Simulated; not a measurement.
CuCl (zinc blende)

```
CuCl
1.0
    0.00000     2.67871     2.67871
    2.67871     0.00000     2.67871
    2.67871     2.67871     0.00000
Cl Cu
1 1
Direct
  0.25000   0.25000   0.25000
  0.00000   0.00000   0.00000
```

Grid over V/V₀ and (c/a)/(c/a)₀, subscript 0 meaning the relaxed cell; the conventional c axis lies along z; no internal relaxation.

Computed with r2SCAN (plane waves to 500 eV, PAW, scalar-relativistic). k mesh 11×11×11 (Γ-centred), Fermi-Dirac smearing 0.05 eV. Stress and pressure are positive under compression. CuCl is run without spin polarisation. CuCl was relaxed with its symmetry unable to fall.

At one point of the scan the stress tensor (GPa) is:

```
   1.64     0.00     0.00
   0.00     1.64     0.00
   0.00     0.00     1.64
```

Task: Which point is it?
A. V/V₀ = 0.973, (c/a)/(c/a)₀ = 1.000
B. V/V₀ = 0.987, (c/a)/(c/a)₀ = 1.000
C. V/V₀ = 0.960, (c/a)/(c/a)₀ = 0.987
D. V/V₀ = 0.987, (c/a)/(c/a)₀ = 1.040

Result: A, V/V₀ = 0.973, (c/a)/(c/a)₀ = 1.000

(A scan under strain: stresses follow from slopes of the energy per volume, elastic moduli from its curvatures.)
